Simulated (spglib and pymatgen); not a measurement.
Ta₂N structure problem

Space group P-31m (No. 162); a = b = 5.297 Å, c = 4.939 Å, α = β = 90.00°, γ = 120.00°

```tsv
atom	site	symmetry	x	y	z
Ta	6k	..m	0.3336	0.3336	0.2464
N	2d	3.2	0.3333	0.6667	0.5000
N	1a	-3.m	0.0000	0.0000	0.0000
```

List the spots of the zero-order Laue zone for the beam along [011].

one of each Friedel pair, out to 0.86 1/Å (kinematic intensities, thin crystal, no double diffraction; above 0.5 % of the strongest):

| hkl | g (1/Å) | d (Å) | I (%) |
|---|---|---|---|
| 1 -1 1 | 0.298 | 3.361 | 1.0 |
| 0 1 -1 | 0.298 | 3.361 | 1.0 |
| 2 -1 1 | 0.428 | 2.334 | 100 |
| 1 1 -1 | 0.428 | 2.334 | 100 |
| 1 -2 2 | 0.554 | 1.806 | 33 |
| 300 | 0.654 | 1.529 | 70 |
| 4 -2 2 | 0.857 | 1.167 | 13 |
| 2 2 -2 | 0.857 | 1.167 | 13 |

Structure: Materials Project mp-1079438, relaxed with DFT. (spglib and pymatgen; tolerance 0.01 Å.)
